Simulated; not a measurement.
Input file for the program:

Input:
```yaml
crystal:
  lattice:
    - [4.09607979, 0.0, 0.0]
    - [-2.048039895, 3.5473091541, 0.0]
    - [0.0, 0.0, 5.4002933676]
  atoms:
    - { symbol: Sn, position: [0.6666666667, 0.3333333333, 0.75] }
    - { symbol: Sn, position: [0.3333333333, 0.6666666667, 0.25] }
    - { symbol: Pt, position: [0.0, 0.0, 0.5] }
    - { symbol: Pt, position: [0.0, 0.0, 0.0] }
kpoints:
  mp_grid: { grid: [12, 12, 8] }
basis: { xc_grid: 2 }
hamiltonian:
  xc: lda
  pseudopotentials: { kind: paw }
scf:
  occupations: { method: gaussian, width: 0.1 }
relax:
  f_tol: 0.002
  max_steps: 60
  cell: { stress_tol: 0.015 }
output: { eigenvalues: true }
```

Output (shortened):

```
Pseudopotential: Sn, paw, valence charge 14
Pseudopotential: Pt, paw, valence charge 18
Functional definition: SPW92
Crystal: 4 atoms, lattice volume = 78.467 Å³
Basis set: ecut = 420 eV, 1555 PW (Γ), exchange–correlation on 60×60×80 points (8 copies of the dense FFT grid, shifted against one another)
Bands: 39, of which v1, the nominal top of the filled ones, is band 32 counted from 1 (31 counted from 0)
Symmetry: 24 space group operations
Space group: P63/mmc (ITA 194), of the structure as read, at distance tolerance 4.3e-5 Å
k-points: 95 of 1152
SCF iter   1: F=—  HF=-36251.434685 eV  |F-HF|=—  |Δ(HF+E_count)|=         —  Δρ=7.45e-3  dr2=2.38e-2  ethr=1.77e-3  ⟨swp⟩=6.7  Hψ=14932  notcnv=0  defer=13
preconditioner: auto → LDOS
SCF iter   2: F=—  HF=-36251.430092 eV  |F-HF|=—  |Δ(HF+E_count)|=   4.59e-3  Δρ=3.61e-3  dr2=8.38e-3  ethr=3.72e-5  ⟨swp⟩=2.0  Hψ=7242  notcnv=0  defer=154
SCF iter   3: F=—  HF=-36251.425648 eV  |F-HF|=—  |Δ(HF+E_count)|=   4.44e-3  Δρ=6.13e-4  dr2=1.68e-4  ethr=1.31e-5  ⟨swp⟩=2.0  Hψ=5812  notcnv=0  defer=154
SCF iter   4: F=—  HF=-36251.425574 eV  |F-HF|=—  |Δ(HF+E_count)|=   7.48e-5  Δρ=8.76e-5  dr2=3.85e-6  ethr=2.63e-7  ⟨swp⟩=2.0  Hψ=6383  notcnv=0  defer=154
SCF iter   5: F=—  HF=-36251.425571 eV  |F-HF|=—  |Δ(HF+E_count)|=   3.07e-6  Δρ=2.58e-5  dr2=5.28e-7  ethr=6.02e-9  ⟨swp⟩=2.1  Hψ=6561  notcnv=0  defer=154
SCF iter   6: F=-36251.425571 eV  HF=-36251.425571 eV  |F-HF|=3.03e-9  |Δ(HF+E_count)|=   1.05e-7  Δρ=5.69e-6  dr2=1.16e-8  ethr=1.56e-10  ⟨swp⟩=9.4  Hψ=16753  notcnv=0
SCF 1 converged in 6 iterations: F = -36251.425571 eV  dr2 = 1.16e-8
relax step   1: F+E_penalty+E_count = -36251.42557053 eV  Δ(F+E_penalty+E_count) = +0.000e0 eV  max|allowed force component| = 1.793e-17 eV/Å  Δτ_max = 0.0000 Å  P = -0.119 GPa  Ω = 78.467 Å³  (6 SCF iters, dr2 threshold 1.00e-7 eV, accepted)
Crystal: 4 atoms, lattice volume = 78.285 Å³
iter 1 solved again at ethr=2.56e-7 eV; its pass at ethr=3.10e-3 eV (dr2=1.64e-4 eV) is discarded
SCF iter   1: F=—  HF=-36251.425668 eV  |F-HF|=—  |Δ(HF+E_count)|=         —  Δρ=4.02e-4  dr2=1.60e-4  ethr=2.56e-7  ⟨swp⟩=3.0  Hψ=17803  notcnv=0
preconditioner: auto → LDOS
SCF iter   2: F=—  HF=-36251.425641 eV  |F-HF|=—  |Δ(HF+E_count)|=   2.67e-5  Δρ=2.34e-4  dr2=5.40e-5  ethr=2.51e-7  ⟨swp⟩=2.0  Hψ=5013  notcnv=0
SCF iter   3: F=—  HF=-36251.425631 eV  |F-HF|=—  |Δ(HF+E_count)|=   9.85e-6  Δρ=5.22e-5  dr2=2.44e-6  ethr=8.44e-8  ⟨swp⟩=2.0  Hψ=6041  notcnv=0
SCF iter   4: F=-36251.425630 eV  HF=-36251.425630 eV  |F-HF|=2.32e-8  |Δ(HF+E_count)|=   5.75e-7  Δρ=7.02e-6  dr2=3.74e-8  ethr=2.20e-10  ⟨swp⟩=3.6  Hψ=16758  notcnv=0
SCF 2 converged in 4 iterations: F = -36251.425630 eV  dr2 = 3.74e-8
relax step   2: F+E_penalty+E_count = -36251.42563033 eV  Δ(F+E_penalty+E_count) = -5.980e-5 eV  max|allowed force component| = 1.330e-17 eV/Å  Δτ_max = 0.0000 Å  P = +0.166 GPa  Ω = 78.285 Å³  energy of the carried Pulay correction = +9.822e-5 eV  (4 SCF …
Crystal: 4 atoms, lattice volume = 78.389 Å³
iter 1 solved again at ethr=6.61e-8 eV; its pass at ethr=3.10e-3 eV (dr2=4.23e-5 eV) is discarded
SCF iter   1: F=—  HF=-36251.425756 eV  |F-HF|=—  |Δ(HF+E_count)|=         —  Δρ=2.10e-4  dr2=4.51e-5  ethr=6.61e-8  ⟨swp⟩=3.0  Hψ=17492  notcnv=0
preconditioner: auto → LDOS
SCF iter   2: F=—  HF=-36251.425756 eV  |F-HF|=—  |Δ(HF+E_count)|=   2.92e-8  Δρ=1.28e-4  dr2=1.62e-5  ethr=6.61e-8  ⟨swp⟩=2.0  Hψ=5011  notcnv=0
SCF iter   3: F=—  HF=-36251.425750 eV  |F-HF|=—  |Δ(HF+E_count)|=   6.51e-6  Δρ=2.73e-5  dr2=6.71e-7  ethr=2.53e-8  ⟨swp⟩=2.0  Hψ=6020  notcnv=0
SCF iter   4: F=—  HF=-36251.425751 eV  |F-HF|=—  |Δ(HF+E_count)|=   9.60e-7  Δρ=3.60e-6  dr2=9.94e-9  ethr=1.05e-9  ⟨swp⟩=2.0  Hψ=5563  notcnv=0
SCF iter   5: F=—  HF=-36251.425751 eV  |F-HF|=—  |Δ(HF+E_count)|=   2.00e-9  Δρ=5.91e-7  dr2=1.57e-10  ethr=1.55e-11  ⟨swp⟩=2.4  Hψ=5746  notcnv=0
SCF iter   6: F=—  HF=-36251.425751 eV  |F-HF|=—  |Δ(HF+E_count)|=  5.09e-11  Δρ=1.48e-7  dr2=1.08e-11  ethr=1.00e-12  ⟨swp⟩=1.9  Hψ=4933  notcnv=0
SCF iter   7: F=-36251.425751 eV  HF=-36251.425751 eV  |F-HF|=7.28e-12  |Δ(HF+E_count)|=  2.18e-11  Δρ=2.96e-8  dr2=3.07e-13  ethr=1.00e-12  ⟨swp⟩=5.0  Hψ=14502  notcnv=0
SCF 3 converged in 7 iterations: F = -36251.425751 eV  dr2 = 3.07e-13
relax step   3: F+E_penalty+E_count = -36251.42575065 eV  Δ(F+E_penalty+E_count) = -1.801e-4 eV  max|allowed force component| = 4.626e-18 eV/Å  Δτ_max = 0.0000 Å  P = -0.003 GPa  Ω = 78.389 Å³  energy of the carried Pulay correction = +4.220e-5 eV  (7 SCF iters, accepted)
Crystal: 4 atoms, lattice volume = 78.389 Å³
iter 1 solved again at ethr=2.86e-8 eV; its pass at ethr=3.10e-3 eV (dr2=1.83e-5 eV) is discarded
SCF iter   1: F=—  HF=-36251.425710 eV  |F-HF|=—  |Δ(HF+E_count)|=         —  Δρ=2.37e-5  dr2=9.54e-9  ethr=2.86e-8  ⟨swp⟩=4.0  Hψ=25800  notcnv=0
preconditioner: auto → LDOS
SCF iter   2: F=—  HF=-36251.425711 eV  |F-HF|=—  |Δ(HF+E_count)|=   5.35e-7  Δρ=4.35e-7  dr2=1.04e-10  ethr=1.49e-11  ⟨swp⟩=2.6  Hψ=6852  notcnv=0
SCF iter   3: F=—  HF=-36251.425711 eV  |F-HF|=—  |Δ(HF+E_count)|=  4.37e-11  Δρ=2.23e-7  dr2=3.79e-11  ethr=1.00e-12  ⟨swp⟩=8.4  Hψ=19938  notcnv=0
SCF iter   4: F=-36251.425711 eV  HF=-36251.425711 eV  |F-HF|=0.00e0  |Δ(HF+E_count)|=  1.46e-11  Δρ=5.09e-8  dr2=1.39e-12  ethr=1.00e-12  ⟨swp⟩=4.5  Hψ=15690  notcnv=0
SCF 4 converged in 4 iterations: F = -36251.425711 eV  dr2 = 1.39e-12
relax step   4: F+E_penalty+E_count = -36251.42571076 eV  Δ(F+E_penalty+E_count) = +3.989e-5 eV  max|allowed force component| = 8.674e-18 eV/Å  Δτ_max = 0.0000 Å  P = -0.003 GPa  Ω = 78.389 Å³  stress off target by 4.60e-3 GPa  SCF on the basis re-selected at …
basis re-selected at this cell: Δ(F+E_penalty+E_count) = +3.989e-5 eV, ΔP = +0.000 GPa vs the last step
the relaxation is at rest under the 24 symmetry operations that the run kept from its start: a minimum is not shown …
SCF converged after 4 iterations
Stability not checked: this state was not tested for a lower state beside it, because too few of the mixer's solves of this state at the end of the SCF gave a …
Free energy (F): -36251.425711 eV
Harris-Foulkes:  -36251.425711 eV  (|F-HF|=0.00e0)
Internal energy: -36251.418591 eV  (E = F + TS)
E sigma→0 (E₀):  -36251.422151 eV
Entropy (-TS):   -0.007119 eV (-1.780 meV/atom)
Fermi energy:    16.363425 eV
--- Per-component energies (eV) ---
  E_band       = -535.069510
  E_kinetic    = 1661.972600
  E_local      = -5426.275544  (includes V_loc(G=0)·N_el)
  E_nonlocal   = 359.084437
  E_hartree    = 2494.351851
  E_xc         = -1281.040106
  E_vxc        = -806.184268  (∫ρ·V_xc dr)
  E_paw        = -26352.575552  (= ΣΔE_a)
  E_vpaw       = -1312.370778  (= ΣTr[D̂ρ^β])
  E_aug_tail   = 0.000368  (compensation charges beyond the density's cutoff)
  E_ewald      = -7708.714181
  E_core_change = 1.777535  (= ΣΔE_core)
  E_smearing   = -0.007119  (= −TS)
  E_closure    = 0.000000  (closes the sum)
  Σ components = -36251.425711   (vs F -36251.425711, Δ=0.00e0)
  [band-id]    e_kinetic+e_local+e_nonlocal+2·e_hartree+e_vxc+e_vpaw+e_augmentation_tail = -535.069483   (vs E_band -535.069510, Δ=2.73e-5)
--- Forces (eV/Å), atoms counted from 1 ---
  atom   1  Sn     0.00000000     0.00000000     0.00000000
  atom   2  Sn     0.00000000     0.00000000     0.00000000
  atom   3  Pt     0.00000000     0.00000000     0.00000000
  atom   4  Pt     0.00000000     0.00000000     0.00000000
  max |Σ_I F_I| component: 2.31e-18 eV/Å
--- Stress (GPa, compression-positive) ---
       -0.002114       0.000000       0.000000
        0.000000      -0.002114       0.000000
        0.000000       0.000000      -0.004604
  P = ⅓ Tr σ = -0.0029 GPa (-0.029 kbar)
--- Band table (eV; the first three rows and the last of 95) ---
  k-point 0: bands = ["-82.4702", "-82.4537", "-36.8686", "-36.5900", "-36.5900", "-36.5573", "-36.5573", "-36.5327", "-5.1276", "-5.1276", "-5.0730", "-5.0730", "-5.0626", "-5.0521", "-5.0521", "-5.0429", "-5.0222", "-5.0222", "4.7724", "9.8174", "10.0816", …
  k-point 1: bands = ["-82.4695", "-82.4544", "-36.8561", "-36.5887", "-36.5887", "-36.5585", "-36.5585", "-36.5457", "-5.1246", "-5.1246", "-5.0735", "-5.0735", "-5.0617", "-5.0520", "-5.0520", "-5.0435", "-5.0250", "-5.0250", "4.8665", "8.8676", "10.6195", …
  k-point 2: bands = ["-82.4678", "-82.4561", "-36.8202", "-36.5852", "-36.5852", "-36.5827", "-36.5621", "-36.5621", "-5.1161", "-5.1161", "-5.0757", "-5.0757", "-5.0591", "-5.0515", "-5.0515", "-5.0452", "-5.0321", "-5.0321", "5.1454", "7.8700", "10.9660", …
  k-point 94: bands = ["-82.4619", "-82.4619", "-36.7020", "-36.7020", "-36.5757", "-36.5757", "-36.5751", "-36.5751", "-5.0950", "-5.0950", "-5.0816", "-5.0816", "-5.0496", "-5.0496", "-5.0466", "-5.0466", "-5.0166", "-5.0166", "8.1229", "8.1229", "11.0242", …
--- Relaxed structure (3 steps of the walk, 2 accepted, 1 SCFs on fresh bases) ---
  F+E_penalty+E_count = -36251.42571076 eV   max|allowed force component| = 8.674e-18 eV/Å   (the final SCF, on the basis selected at the relaxed cell)
  cell:  # Å, volume = 78.3893 Å³
    - [4.092153367909453, 0.0, 0.0]
    - [-2.0460766839547264, 3.5439087727916343, 0.0]
    - [0.0, 0.0, 5.405330204148367]
  atoms:
    - { symbol: Sn, position: [0.6666666666666665, 0.33333333333333326, 0.7499999999999999] }
    - { symbol: Sn, position: [0.33333333333333326, 0.6666666666666665, 0.24999999999999994] }
    - { symbol: Pt, position: [0.0, 0.0, 0.4999999999999999] }
    - { symbol: Pt, position: [0.0, 0.0, 0.0] }
```

Cost: very roughly 50 core-seconds on shared cores.

Space group P6_3/mmc (NiAs type). The first step of the workflow began from a Materials Project structure, measured or hypothetical; the Crystallography Open Database files this formula in space group No. 194, but the cells were not matched. Whether it is the stable phase at ambient conditions was not checked. The LDA relaxation kept the symmetry of its start; its stability against distortions is not shown here. No spin polarisation was allowed. Spin–orbit coupling is left out wherever it is not named.

Potentials: the later of the program's two PAW sets.

The program is a plane-wave DFT code.
